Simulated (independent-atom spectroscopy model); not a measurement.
# Photoelectron survey of BI₃

Material: BI₃, density 4.172 g/cm³ (from a cell in the Crystallography Open Database). Simulated survey. Each area is atoms × Dirac-Hartree-Slater cross section × dipole angular factor (unpolarised light) × TPP-2M mean free path, with flat transmission and tabulated elemental binding energies, so there are no chemical shifts. The TPP-2M gap parameter is set to 0, which shortens the paths if the solid is an insulator. At this photon energy non-dipole terms are ignored and TPP-2M is extrapolated. Listed are full shells bound by more than 14 eV, with kinetic energy above 150 eV and area above 1 % of the strongest (a doublet is listed only if both partners pass the cuts on binding and kinetic energy, and then whole if its stronger partner passes 1 %); Auger lines and the 2s levels of N, O and F are left out, and shallow levels are bands in real solids.

Conditions: photon energy 9251.7 eV, 60° between source and analyser.

```csv
binding energy (eV),assignment,relative intensity
48.9,I 4d5/2,1.1
50.6,I 4d3/2,0.85
123.0,I 4p,8.4
186.0,I 4s,4.7
619.3,I 3d5/2,6.7
630.8,I 3d3/2,4.9
875.0,I 3p3/2,25.7
931.0,I 3p1/2,14.9
1072.0,I 3s,19.7
4557.0,I 2p3/2,100.0
4852.0,I 2p1/2,55.7
5188.0,I 2s,52.3
```

No peak is listed for B: its lines are not excited, lie outside the range or fall under the cut.
